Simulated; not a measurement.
NiSi (space group P2_13)

```
CELL_PARAMETERS angstrom
      4.46807     0.00000     0.00000
      0.00000     4.46807     0.00000
      0.00000     0.00000     4.46807
ATOMIC_POSITIONS crystal
  Si 0.65354 0.15354 0.34646
  Si 0.84646 0.84646 0.84646
  Si 0.15354 0.34646 0.65354
  Si 0.34646 0.65354 0.15354
  Ni 0.35096 0.85096 0.64904
  Ni 0.14904 0.14904 0.14904
  Ni 0.85096 0.64904 0.35096
  Ni 0.64904 0.35096 0.85096
```

The slice is a {100} plane (indices of the conventional cell) through the point (0.851, 0.649, 0.351) (fractional), spanned by u = [100] and v = [010] in vectors of this cell: u (4.47 Å) and v (4.47 Å, at 90° to u). It covers one period; positions are fractions (u, v).

All values below come from PBEsol (plane waves to 420 eV, PAW, scalar-relativistic). k mesh 11×11×11. Near the nuclei the fields are pseudised (PAW); where an atom keeps semicore shells as valence, they peak there. NiSi is run without spin polarisation. NiSi was relaxed with its symmetry unable to fall. This structure of NiSi comes from the Materials Project and wasn't matched to a measured cell, so whether it has been observed is unchecked; the measured ambient cells at hand have space group No. 62.

The ELF has a maximum in the middle third of the Si–Ni line. Where, and how high?

0.68, 0.9 Å from Si.

What is the ELF at the midpoint of the shortest Si–Ni line in this plane (2.38 Å)?

0.45.

What is the valence density on the shortest Si–Ni line in this plane (2.38 Å), at its midpoint?

0.42 e/Å³.

Predict the map of the electrostatic potential energy of an electron, from the cell's mean on the slice.


```tsv
v \ u	0.00	0.12	0.25	0.38	0.50	0.62	0.75	0.88
0.94	x	x	8.8	6.1	x	6.8	9.4	x
0.84	x	x	10.7	9.4	7.4	10.0	10.9	x
0.75	8.2	10.7	11.0	10.6	11.1	10.3	7.1	6.4
0.66	7.1	11.3	9.0	9.3	11.2	5.0	x	x
0.56	x	9.9	x	6.2	10.1	x	x	x
0.47	x	9.8	x	x	10.0	x	x	x
0.38	5.8	11.7	9.4	9.7	11.2	x	x	x
0.28	9.6	12.4	12.6	11.8	11.2	9.6	4.8	4.9
0.19	x	7.2	12.4	10.6	8.2	10.2	11.0	6.0
0.09	x	x	9.9	7.0	x	7.5	10.0	x
0.00	x	x	8.2	5.1	x	5.8	8.7	x
```

Values: electrostatic potential energy of an electron, from the cell's mean, in eV. Points within 1 Å of a nucleus are blanked (x), as the pseudised field means little there. Values under 4 eV are set to 4. The zero, the cell's mean, hangs on the PAW cores.
